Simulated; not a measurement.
The cell whose phonons are given is a generated cell of Rh: the first start was made by placing the elements on the sites of a structure type, and the end was not matched to a known phase here, so it may be hypothetical. Known forms of Rh include space group No. 225.

Phonons of a relaxed structure of Rh by density-functional perturbation theory (low response-accuracy setting, no LO–TO term) at Γ and zone-boundary points with q components 0 or ½ of the primitive reciprocal vectors. The numbers are results of PBEsol (plane waves to 420 eV, PAW, scalar-relativistic), not measurements. Γ-centred k-mesh 20×20×12, Fermi–Dirac smearing 0.05 eV. The values are rounded to 5 cm⁻¹; in metals and narrow-gap cells they move by 10 % and more with mesh and smearing.

```
CELL_PARAMETERS angstrom
      2.68757     0.00000     0.00000
     -1.34379     2.32750     0.00000
      0.00000     0.00000     4.33457
ATOMIC_POSITIONS crystal
  Rh 0.33333 0.66667 0.25000
  Rh 0.66667 0.33333 0.75000
```

Space group P6₃/mmc (No. 194), hcp (Mg type).

### Question
Are there soft modes? Where, and how strong?

### Answer
No instability shows at these points (nothing beyond 15i cm⁻¹, the threshold used here). Other wavevectors were not sampled, so this does not prove stability.

### Question
Give the phonon wavenumbers.

### Answer
```json
[
 {"q": "Γ", "wavenumbers (cm⁻¹; i marks imaginary)": "0 (×3), 160 (×2), 250"},
 {"q": "M (½, 0, 0)", "wavenumbers (cm⁻¹; i marks imaginary)": "130, 145, 195, 210, 215, 240"},
 {"q": "A (0, 0, ½)", "wavenumbers (cm⁻¹; i marks imaginary)": "110 (×4), 205 (×2)"},
 {"q": "L (½, 0, ½)", "wavenumbers (cm⁻¹; i marks imaginary)": "160 (×2), 170 (×2), 240 (×2)"}
]
```

No spin polarisation in the result.
